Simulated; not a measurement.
Unnamed-code input:

Unnamed-code input:
```yaml
crystal:
  lattice:
    - [1.7238400234, 0.9952595015, 8.3046782606]
    - [-1.7238400234, 0.9952595015, 8.3046782606]
    - [0.0, -1.9905190031, 8.3046782606]
  atoms:
    - { symbol: Tl, position: [0.0, 0.0, 0.0] }
    - { symbol: Tl, position: [0.221380908, 0.221380908, 0.221380908] }
    - { symbol: Tl, position: [0.778619092, 0.778619092, 0.778619092] }
kpoints:
  mp_grid: { grid: [14, 14, 14] }
  band_path:
    path:
      - [[0.0, 0.0, 0.0], [0.5, 0.5, 0.5], [0.8237583995, 0.1762416005, 0.5]]  # Γ-T-H_2
      - [[0.5, -0.1762416005, 0.1762416005], [0.5, 0.0, 0.0], [0.0, 0.0, 0.0], [0.3381208003, -0.3381208003, 0.0]]  # H_0-L-Γ-S_0
      - [[0.6618791997, 0.0, 0.3381208003], [0.5, 0.0, 0.5], [0.0, 0.0, 0.0]]  # S_2-F-Γ
    npoints: 16
basis: { xc_grid: 2 }
hamiltonian:
  xc: pbesol
  pseudopotentials: { kind: paw }
scf:
  n_extra_bands: 8
  convergence: { dr2_threshold: 0.0000000001 }
  occupations: { method: gaussian, width: 0.1 }
checkpoint: { write: metal.run }
output:
  forces: true
  stress: true
  eigenvalues: true
  cutoff_correction: 700 eV
  dos:
    e_range: [-15.0, 12.0]
    de: 0.05
    nscf_kmesh: { grid: [21, 21, 21] }
    projected: { site_lists: { cell: [Tl] } }
```

Output (shortened):

```
basis.fft_grid_basis auto: the FFT boxes are laid along the combinations [[1, 0, -1], [0, 1, -1], [0, 0, 1]] of the cell's own vectors, 3.448, 3.448 and 8.540 …
Pseudopotentials: kind: paw
Pseudopotential: Tl, paw, valence charge 13
Functional definition: PBEsol
Crystal: 3 atoms, lattice volume = 85.488 Å³
Basis set: ecut = 420 eV, 1671 PW (Γ), FFT grids on a1−a3, a2−a3, a3, exchange–correlation on 48×48×120 points (8 copies of the dense FFT grid, shifted against one another)
Bands: 28, of which v1, the nominal top of the filled ones, is band 20 counted from 1 (19 counted from 0)
Symmetry: 12 space group operations
Space group: R-3m (ITA 166), of the structure as read, at distance tolerance 4.4e-5 Å
k-points: 288 of 2744
PAW frozen core: Tl, regenerated for the run's functional, and the local potential with it
Initial wavefunctions: pseudopotential atomic-orbital guess
Eigensolver: davidson
Functional: x = pbesol(κ = 0.804, μ = 0.12345679012345678), c = pbesol(β = 0.046)
SCF iter   1: F=—  HF=-33887.010300 eV  |F-HF|=—  |Δ(HF+E_count)|=         —  Δρ=2.54e-3  dr2=6.81e-3  ethr=1.77e-3  ⟨swp⟩=7.0  Hψ=37899  notcnv=0  defer=68
all-band conjugate gradients solve this SCF's bands
preconditioner: auto → Kerker (q_TF=auto, 2.394 Å⁻¹)
SCF iter   2: F=—  HF=-33887.004779 eV  |F-HF|=—  |Δ(HF+E_count)|=   5.52e-3  Δρ=1.14e-3  dr2=1.73e-3  ethr=1.75e-5  ⟨swp⟩=2.4  Hψ=15233  notcnv=0  defer=82
SCF iter   3: F=—  HF=-33887.004172 eV  |F-HF|=—  |Δ(HF+E_count)|=   6.07e-4  Δρ=3.17e-4  dr2=1.27e-4  ethr=4.42e-6  ⟨swp⟩=2.0  Hψ=11835  notcnv=0  defer=82
SCF iter   4: F=—  HF=-33887.004156 eV  |F-HF|=—  |Δ(HF+E_count)|=   1.63e-5  Δρ=6.33e-5  dr2=7.47e-6  ethr=3.25e-7  ⟨swp⟩=2.2  Hψ=13038  notcnv=0  defer=82
SCF iter   5: F=—  HF=-33887.004158 eV  |F-HF|=—  |Δ(HF+E_count)|=   2.43e-6  Δρ=1.65e-5  dr2=5.75e-7  ethr=1.92e-8  ⟨swp⟩=1.3  Hψ=7522  notcnv=0  defer=82
SCF iter   6: F=—  HF=-33887.004157 eV  |F-HF|=—  |Δ(HF+E_count)|=   1.05e-6  Δρ=4.30e-6  dr2=5.66e-8  ethr=1.47e-9  ⟨swp⟩=1.5  Hψ=7650  notcnv=0  defer=82
SCF iter   7: F=—  HF=-33887.004157 eV  |F-HF|=—  |Δ(HF+E_count)|=   6.18e-9  Δρ=1.26e-6  dr2=3.05e-9  ethr=1.45e-10  ⟨swp⟩=1.8  Hψ=8117  notcnv=0  defer=82
SCF iter   8: F=—  HF=-33887.004157 eV  |F-HF|=—  |Δ(HF+E_count)|=  1.46e-11  Δρ=3.89e-7  dr2=1.47e-10  ethr=7.83e-12  ⟨swp⟩=2.4  Hψ=12540  notcnv=0  defer=82
SCF iter   9: F=-33887.004157 eV  HF=-33887.004157 eV  |F-HF|=0.00e0  |Δ(HF+E_count)|=  1.46e-11  Δρ=1.15e-7  dr2=1.58e-11  ethr=1.00e-12  ⟨swp⟩=7.8  Hψ=32645  notcnv=0
SCF 1 converged in 9 iterations: F = -33887.004157 eV  dr2 = 1.58e-11
NSCF: frozen V_eff on 115 k-points
NSCF: frozen V_eff on 891 k-points
SCF converged after 9 iterations
Free energy (F): -33887.004157 eV
Harris-Foulkes:  -33887.004157 eV  (|F-HF|=0.00e0)
Internal energy: -33886.996973 eV  (E = F + TS)
E sigma→0 (E₀):  -33887.000565 eV
Entropy (-TS):   -0.007184 eV (-2.395 meV/atom)
Estimated correction to a cutoff of 700 eV: -0.003745 eV
Fermi energy:    10.298219 eV
--- Per-component energies (eV) ---
  E_band       = 20.301861
  E_kinetic    = 1000.992606
  E_local      = -2620.559090  (includes V_loc(G=0)·N_el)
  E_nonlocal   = 957.395732
  E_hartree    = 965.157996
  E_xc         = -686.691523
  E_vxc        = -427.084347  (∫ρ·V_xc dr)
  E_paw        = -30052.328960  (= ΣΔE_a)
  E_vpaw       = -820.759234  (= ΣTr[D̂ρ^β])
  E_aug_tail   = 0.000102  (compensation charges beyond the density's cutoff)
  E_ewald      = -3451.078630
  E_core_change = 0.114795  (= ΣΔE_core)
  E_smearing   = -0.007184  (= −TS)
  E_closure    = 0.000000  (closes the sum)
  Σ components = -33887.004157   (vs F -33887.004157, Δ=0.00e0)
  [band-id]    e_kinetic+e_local+e_nonlocal+2·e_hartree+e_vxc+e_vpaw+e_augmentation_tail = 20.301760   (vs E_band 20.301861, Δ=-1.02e-4)
--- Forces (eV/Å), atoms counted from 1 ---
  atom   1  Tl     0.00000000     0.00000000     0.00000000
  atom   2  Tl     0.00000000     0.00000000     0.00021042
  atom   3  Tl     0.00000000     0.00000000    -0.00021042
  max |Σ_I F_I| component: 2.31e-18 eV/Å
--- Stress (GPa, compression-positive) ---
       -0.002816       0.000000       0.000000
        0.000000      -0.002816       0.000000
        0.000000       0.000000      -0.002369
  P = ⅓ Tr σ = -0.0027 GPa (-0.027 kbar)
  The stress holds the Pulay correction. Without it, at fixed plane waves, as pw.x and ABINIT print it: P = -0.0436 GPa
  The stress includes an estimate of the error left by incomplete SCF convergence (largest component 0.0001 GPa).
--- Band table (eV; the first three rows and the last of 288) ---
  k-point 0: bands = ["-1.4287", "-1.4128", "-1.2790", "-1.2790", "-1.2580", "-1.2389", "-1.2389", "-1.2099", "-1.2099", "-1.0682", "-1.0682", "-0.8355", "-0.8355", "-0.8225", "-0.8225", "0.1872", "2.7000", "2.8082", "10.9148", "10.9805", "18.7632", "18.7632", "18.8106", "18.8106", "20.4045", "20.4045", "20.6092", "20.6740"]
  k-point 1: bands = ["-1.4161", "-1.3955", "-1.2850", "-1.2742", "-1.2607", "-1.2186", "-1.2172", "-1.2103", "-1.1921", "-1.0773", "-1.0734", "-0.8665", "-0.8358", "-0.8338", "-0.8214", "0.2859", "2.7194", "2.9832", "10.7944", "11.2637", "17.4395", "17.9618", "18.2291", "18.5675", "19.5190", "20.3016", "20.6469", "20.9190"]
  k-point 2: bands = ["-1.4038", "-1.3796", "-1.2911", "-1.2734", "-1.2185", "-1.2169", "-1.1894", "-1.1577", "-1.1452", "-1.0922", "-1.0721", "-0.9253", "-0.8786", "-0.8307", "-0.8177", "0.5877", "2.8971", "3.3817", "10.8072", "11.7019", "15.3773", "16.2102", "17.3756", "17.8439", "18.1123", "19.7087", "20.0529", "20.6928"]
  k-point 287: bands = ["-1.4928", "-1.3036", "-1.2853", "-1.2788", "-1.2788", "-1.2325", "-1.2325", "-1.2254", "-1.2254", "-1.0049", "-1.0049", "-0.9535", "-0.9535", "-0.7587", "-0.7587", "0.7676", "0.8630", "5.1262", "7.3742", "16.3186", "16.4786", "18.3103", "18.3103", "19.8261", "19.8261", "19.8529", "19.8529", "20.5389"]
  band table: 28 of 28 bands, residual norms ≤ 1.0e-3 eV
```

Cost: very roughly 2.6 core-minutes on shared cores.

The workflow started from a Materials Project entry (that database holds measured and hypothetical structures alike); the Crystallography Open Database copy checked does not list it. It is not the phase usual at ambient conditions (space group No. 194). The PBEsol relaxation kept the symmetry of its start; its stability against distortions is not shown here. Axis ratios of metals converge slowly with the k-mesh, so a and c are less sure than the volume. Spin–orbit coupling is left out wherever it is not named.

Potentials: the later of the program's two PAW sets.

The unnamed code is a plane-wave DFT program.
